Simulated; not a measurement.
**Co₃Ir: which magnetic state is lowest?**

Theory: DFT r2SCAN, scalar-relativistic, plane waves, PAW.

```xyz
4
Lattice="3.5826 0.0000 0.0000 0.0000 3.5826 0.0000 0.0000 0.0000 3.5826" Properties=species:S:1:pos:R:3 pbc="T T T"
Co    0.0000    1.7913    1.7913
Co    1.7913    0.0000    1.7913
Co    1.7913    1.7913    0.0000
Ir    0.0000    0.0000    0.0000
```

```
plane-wave cutoff                               : 500 eV
Γ-centred k-mesh                                : 12×12×12
occupation rule                                 : Gaussian smearing, 0.1 eV
list of starting moments (μB, in atom order)    : 3 3 3 1
check for lower electronic states after the SCF : off
```

All runs keep this geometry, which isn't relaxed for the lowest state (largest force there 0.000 eV/Å, pressure 11.6 GPa) and needn't be a stable compound; relaxing each order would shift the differences by some 10 meV/atom, going by the pressures and a bulk modulus of about 150 GPa. Site moments are spin moments in atom-centred spheres that scale with the neighbour distance. The states are those that the runs reached from these starts; a lower one can exist. No antiferromagnetic start is among these.

**Question.** Starts tried: no spin; ferromagnetic. Which state comes out lowest, and what are the moments?

**Answer.** The lowest state is ferromagnetic, reached from the start “ferromagnetic”, with site moments (μB) Co +2.07 (×3), Ir +0.79.

| start | ends | energy above lowest (meV/atom) | site moments (μB) | gap on mesh (eV) | P (GPa) |
| --- | --- | --- | --- | --- | --- |
| no spin | non-magnetic | 311 | none over 0.05 | metal | -9.7 |
| ferromagnetic | ferromagnetic | 0.00 | Co +2.07 (×3), Ir +0.79 | metal | 11.6 |

Cost: 2 runs of about 2.5 core-minutes in all, on Arm Neoverse V2 (shared hosts).